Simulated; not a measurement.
Level of theory: DFT PBE, scalar-relativistic, plane waves, PAW. All cells share a 420 eV cutoff and Γ-centred k meshes spaced at most about 0.3 Å⁻¹ (about 0.25 or finer for metals, 2π included). Collinear spin in cells that started with moments and kept them past the coarse steps, no spin elsewhere.

All energies are static (0 K, no zero-point motion).

Two forms of CaTiN2 were relaxed alike.

A. (site moments Ti -2.1 μB)

```
CELL_PARAMETERS angstrom
3.20157 0.00000 0.00000
0.00000 5.98293 0.00000
0.00000 0.00000 6.01482
ATOMIC_POSITIONS crystal
Ca 0.00000 0.00000 0.50000
Ti 0.50000 0.00000 0.00000
N 0.00000 0.40508 0.50000
N 0.00000 0.59492 0.50000
```

B. (no spin)

```
CELL_PARAMETERS angstrom
2.91523 0.00000 0.00000
0.00000 3.38154 0.00000
0.00000 0.00000 4.92148
ATOMIC_POSITIONS crystal
Ca 0.00000 0.00000 0.00000
Ti 0.00000 0.50000 0.50000
N 0.50000 0.50000 0.00000
N 0.50000 0.00000 0.50000
```

**Question.** Which form is favoured at zero pressure, and by what margin per atom?

**Answer.** B is lower, by 0.96 eV/atom. Counting N atoms around Ca and Ti (those within 1.25 times the shortest such distance or 1.15 times the sum of covalent radii, 1.27 where that leaves under three; a plus sign parts nearer from farther groups; the shortest distance is added where it exceeds 1.18 times the sum of covalent radii), A has Ca 2, Ti 8+8 from 4.2 Å and B has Ca 4, Ti 4. A holds N–N pairs as short as in free N₂ molecules (shortest 1.14 Å); in B the shortest N–N distance is 2.92 Å. Their magnetic states differ too. The denser one is the lower, and pressure would at first widen the difference. In A, Ca has 2 N at 2.42 Å, 2 Ca at 3.20 Å and 4 Ti at 3.41 Å; Ti is surrounded by 2 Ti at 3.20 Å and 4 Ca at 3.41 Å; N is surrounded by 1 N at 1.14 Å and 1 Ca at 2.42 Å. In B, around Ca lie 4 N at 2.23 Å, 4 N at 2.86 Å, 2 Ca at 2.92 Å and 4 Ti at 2.99 Å; Ti is surrounded by 4 N at 2.23 Å, 4 N at 2.86 Å, 2 Ti at 2.92 Å and 4 Ca at 2.99 Å; N on its first site has 4 Ca at 2.23 Å; 1 more site not described. Both come from invented guesses. A third cell relaxed alike, in Pmmn (a measured cell (COD)), lies 1.16 eV/atom below the lower of the two.

The magnetic state reached may not be the lowest. Cells relaxed within their symmetry can be saddle points. Some candidate types were left out of the draw beforehand, so a known form may be missing.

Time and hardware: 3 of the runs behind this (PBE cell relaxation; inputs of 4 to 8 atoms) needed 3.6 to 12 min of wall time each, on one thread of Intel Xeon at 2.5 GHz (Skylake/Cascade Lake). Launch command: `dft run input.yaml --threads 1 --pin off --max-ram 2560MiB --backend cpu --events-out ev --progress --plain --runs-dir out`. The hosts were shared, and the program was a development build.
